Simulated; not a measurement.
With the unnamed program at the r²SCAN level (PAW), CdTe in the wurtzite structure (P6_3mc) relaxes to a = 4.632 Å, c = 7.595 Å. Cd has 4 nearest neighbours from 2.84 Å (tetrahedral); Te has 4 nearest neighbours from 2.84 Å (tetrahedral). Against the elements it lies at -0.57 eV/atom, with no fitted shifts.

It is gapped at this level: 1.21 eV (direct). The valence maximum lies at Γ and the conduction minimum at Γ. The screened hybrid HSE06 puts the gap at 1.55 eV. Gap from r²SCAN with spin–orbit coupling: 0.95 eV. Electrons at the band edge weigh 0.086, 0.098, 0.098 mₑ (principal values).

The bulk modulus is 40.1 GPa. Bader charges are Cd +0.62, Te -0.62 e.

The workflow started from a Materials Project entry (that database holds measured and hypothetical structures alike); the Crystallography Open Database copy checked does not list it. It is not the phase usual at ambient conditions (space group No. 216). The cell was relaxed with r²SCAN under the symmetry of its start; its stability against distortions is not shown here. The references are the lowest solids computed at this level, not always the standard phases. Spin–orbit coupling is left out wherever it is not named.

Potentials: the later of the program's two PAW sets.
